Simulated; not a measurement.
## NaFeO2-type RbAcSe2

The computed numbers are results of r²SCAN, scalar-relativistic (no spin polarisation) in a plane-wave PAW code at 600 eV, Γ-centred 6×6×6 mesh, 0.05 eV Gaussian smearing; PAW files: the program's generated set soft_2.

```xyz
4
Lattice="2.3037 1.3301 7.9930 -2.3037 1.3301 7.9930 0.0000 -2.6601 7.9930" Properties=species:S:1:pos:R:3 pbc="T T T"
Rb    0.0000    0.0000   11.9896
Ac    0.0000    0.0000    0.0000
Se    0.0000    0.0000    6.3244
Se    0.0000    0.0000   17.6547
```

The structure was built from a prototype; whether the compound forms in it isn't claimed.

Elastic constants come from the stress of slightly strained cells with relaxed atoms, in GPa, Voigt order xx, yy, zz, yz, xz, xy in the Cartesian frame of the vectors above.

(1) Give the elastic tensor.

Answer:

(1) 
```
64 19 18  6  0  0
19 64 18 -6  0  0
18 18 45  0  0  0
 6 -6  0 18  0  0
 0  0  0  0 18  6
 0  0  0  0  6 22
```

**Question.** Is the crystal mechanically stable, and what are its polycrystalline moduli?

**Answer.** Stable against homogeneous strain: the smallest eigenvalue of the tensor is 13.8 GPa. Hill averages: K = 31 GPa, G = 18.6 GPa, E = 47 GPa, ν = 0.25.

The equation of state, an independent route, gives B0 = 31 GPa; its match is the Reuss value, 31 GPa, which holds for uniform pressure.

No spin–orbit coupling, a notable omission for heavy elements.

Wall times with 4 atoms in the input, where recorded: r2SCAN single point, 66 s; r2SCAN fixed-volume relaxation (5 runs), 72 to 83 s each; r2SCAN elastic-constant run, 14 min. They ran on 4 threads (processor not recorded). The times give a sense of scale, and aren't a controlled comparison. The program was a development build.
